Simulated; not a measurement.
## Moment against volume in Eu₂PI (R-3m)

The reference geometry is a structure as deposited in COD; nothing is relaxed.

Functional, mesh and filling: PBE, 9×9×9 k mesh, Fermi–Dirac smearing of 0.05 eV. PAW means the program on its default frozen-core files; LAPW is all-electron LAPW. Site moments are integrated in spheres about the atoms, whose radii differ between the methods.

Input of the first run:

```yaml
crystal:
  lattice:
    - [2.2225, 1.2831609733, 7.7086666667]
    - [-2.2225, 1.2831609733, 7.7086666667]
    - [0.0, -2.5663219465, 7.7086666667]
  atoms:
    - { symbol: Eu, position: [0.23266, 0.23266, 0.23266], spin: 7.0 }
    - { symbol: Eu, position: [0.76734, 0.76734, 0.76734], spin: 7.0 }
    - { symbol: P, position: [0.5, 0.5, 0.5] }
    - { symbol: I, position: [0.0, 0.0, 0.0] }
magnetization:
  spin_polarized: true
kpoints:
  mp_grid: { grid: [9, 9, 9] }
scf:
  occupations: { method: fermi_dirac, width: 0.05 }
hamiltonian:
  xc: pbe
  pseudopotentials: { kind: paw }
output:
  forces: true
  stress: true
  eigenvalues: true
  populations: true
  write_density: true
  write_potential: true
  elf: true
  volumetric_format: npy
```

Command: `dft run input.yaml --threads 2 --pin off --max-ram 6144MiB --backend cpu --events-out ev --progress --plain --runs-dir out`

The input for «volume scaled by 0.72» by LAPW differs from it in these lines, output keys apart:

```diff
-    - [2.2225, 1.2831609733, 7.7086666667]
-    - [-2.2225, 1.2831609733, 7.7086666667]
-    - [0.0, -2.5663219465, 7.7086666667]
+    - [1.9919844098, 1.1500727353, 6.909131078]
+    - [-1.9919844098, 1.1500727353, 6.909131078]
+    - [0.0, -2.3001454704, 6.909131078]
-  pseudopotentials: { kind: paw }
+  pseudopotentials: { kind: all_electron, lapw: { basis_error: 0.001 } }
```

The cell shown is scaled evenly to other volumes, and every spin-polarised run starts from the same moments.

The search for lower states is left at its default.

```json
{"V/V₀": "0.72", "Å³/atom": "23.74", "M PAW (μB/cell)": "13.74", "M LAPW (μB/cell)": "13.75", "largest site moment, PAW (μB)": "6.53", "P PAW (GPa)": "18.8", "P LAPW (GPa)": "18.9", "F − F(unpolarised), PAW (meV/atom)": "-3292"}
{"V/V₀": "0.8", "Å³/atom": "26.38", "M PAW (μB/cell)": "13.89", "M LAPW (μB/cell)": "–", "largest site moment, PAW (μB)": "6.63", "P PAW (GPa)": "?", "P LAPW (GPa)": "–", "F − F(unpolarised), PAW (meV/atom)": "-3414"}
{"V/V₀": "0.85", "Å³/atom": "28.03", "M PAW (μB/cell)": "13.94", "M LAPW (μB/cell)": "13.94", "largest site moment, PAW (μB)": "6.67", "P PAW (GPa)": "5.4", "P LAPW (GPa)": "5.5", "F − F(unpolarised), PAW (meV/atom)": "-3473"}
{"V/V₀": "0.9", "Å³/atom": "29.68", "M PAW (μB/cell)": "?", "M LAPW (μB/cell)": "–", "largest site moment, PAW (μB)": "6.71", "P PAW (GPa)": "2.4", "P LAPW (GPa)": "–", "F − F(unpolarised), PAW (meV/atom)": "-3521"}
{"V/V₀": "0.95", "Å³/atom": "31.33", "M PAW (μB/cell)": "13.99", "M LAPW (μB/cell)": "–", "largest site moment, PAW (μB)": "6.75", "P PAW (GPa)": "?", "P LAPW (GPa)": "–", "F − F(unpolarised), PAW (meV/atom)": "–"}
{"V/V₀": "1", "Å³/atom": "32.98", "M PAW (μB/cell)": "14.00", "M LAPW (μB/cell)": "14.00", "largest site moment, PAW (μB)": "6.78", "P PAW (GPa)": "-1.5", "P LAPW (GPa)": "-1.4", "F − F(unpolarised), PAW (meV/atom)": "–"}
{"V/V₀": "1.05", "Å³/atom": "34.62", "M PAW (μB/cell)": "14.00", "M LAPW (μB/cell)": "–", "largest site moment, PAW (μB)": "6.81", "P PAW (GPa)": "-2.7", "P LAPW (GPa)": "–", "F − F(unpolarised), PAW (meV/atom)": "–"}
{"V/V₀": "1.1", "Å³/atom": "36.27", "M PAW (μB/cell)": "14.00", "M LAPW (μB/cell)": "14.00", "largest site moment, PAW (μB)": "6.83", "P PAW (GPa)": "-3.7", "P LAPW (GPa)": "-3.6", "F − F(unpolarised), PAW (meV/atom)": "-3684"}
{"V/V₀": "1.18", "Å³/atom": "38.91", "M PAW (μB/cell)": "14.00", "M LAPW (μB/cell)": "–", "largest site moment, PAW (μB)": "6.87", "P PAW (GPa)": "-4.7", "P LAPW (GPa)": "–", "F − F(unpolarised), PAW (meV/atom)": "–"}
```

Task: Give the missing entry: row "0.9", column "M PAW (μB/cell)".

Result: 13.97.

Task: Give the missing entry: row "0.95", column "P PAW (GPa)".

Result: 0.2.

Task: Fill in "P PAW (GPa)" for the row "0.8".

Result: 9.4.

The moments survive down to the smallest volume, V/V₀ = 0.72 at 19 GPa, where the largest is 6.53 μB.

Task: How fast does the largest site moment change with volume about V₀?

Result: d ln m/d ln V ≈ ln(6.810/6.750)/ln(1.05/0.95) = 0.09. A value this small marks a localised or saturated moment.

Task: Fit a third-order Birch–Murnaghan equation to the PAW pressures of the magnetic runs between 0.85 and 1.11 V₀. What are the zero-pressure volume and bulk modulus?

Result: V = 31.49 Å³/atom (0.955 V₀), B = 36 GPa, B′ = 4.4, with a worst miss of 0.00 GPa. Cell shape and inner coordinates are held, so these aren't the relaxed crystal's values unless symmetry fixes them.

Without U a semilocal functional puts the f levels too near the Fermi level, which can change moments and the order of magnetic states; site and cell moments are spin moments.  Spin–orbit coupling is left out although heavy atoms are present. With open f shells a run can end in a state that isn't the lowest. These are results for the start and cell typed. The real compound can order otherwise, in a larger cell, or not at all, since semilocal functionals at zero temperature often overstate magnetism. Left out because they may lie on a higher state: PAW, no spin polarisation; PAW, volume scaled by 0.95, no spin polarisation; PAW, volume scaled by 1.05, no spin polarisation; PAW, volume scaled by 1.18, no spin polarisation.

Timing: 18 timed runs behind this (inputs of 4 atoms) took 11 s to 2.7 min of wall time each (median 48 s), on 2 threads of Intel Xeon Platinum 8488C (Sapphire Rapids). The hosts were shared, and the program was a development build.
